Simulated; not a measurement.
Calculated ²³Na nuclear quadrupole resonance for Na6P4W

Cell: a Materials Project structure (computed, not necessarily an observed phase), taken as it stands.

Space group P6_3mc (No. 186); a = 9.1000, c = 7.1312 Å, γ = 120.00°.

```csv
site,Wyckoff,site symmetry,x,y,z
Na1,6c,.m.,0.2954,0.1477,0.7852
Na3,6c,.m.,0.4673,0.9347,0.6079
P13,6c,.m.,0.6112,0.8056,0.8937
P15,2b,3m.,0.6667,0.3333,0.8184
W,2b,3m.,0.3333,0.6667,0.9959
```

One atom of each set is listed.

All values are calculated (DFT, r2SCAN, plane waves and PAW, scalar-relativistic, 500 eV cutoff, Γ-centred 4×4×5 k-points, Fermi–Dirac smearing 0.05 eV), not measured.

²³Na: I = 3/2, Q = 104.0 mb (year-2017 value). Static lattice, zero field.

(1) Predict the zero-field ²³Na lines of each site.

Answers

(1) For I = 3/2 there is one line, ν = (|C_Q|/2)(1 + η²/3)^½.

```json
{"site": "Na1", "atoms": "6", "V_zz (10²¹ V/m²)": "0.58", "C_Q (MHz)": "1.45", "η": "0.79", "line frequencies (MHz)": "0.794"}
{"site": "Na3", "atoms": "6", "V_zz (10²¹ V/m²)": "-0.64", "C_Q (MHz)": "-1.61", "η": "0.20", "line frequencies (MHz)": "0.810"}
```

Hardware: 1 thread of Intel Xeon 6975P-C (Granite Rapids) (x86_64; 16 cores open to the job, memory cap 2.5 GiB, no GPU), a shared host with a load of 0.4 a core. Wall time 90 s, CPU time 90 s, peak memory 2 GiB.
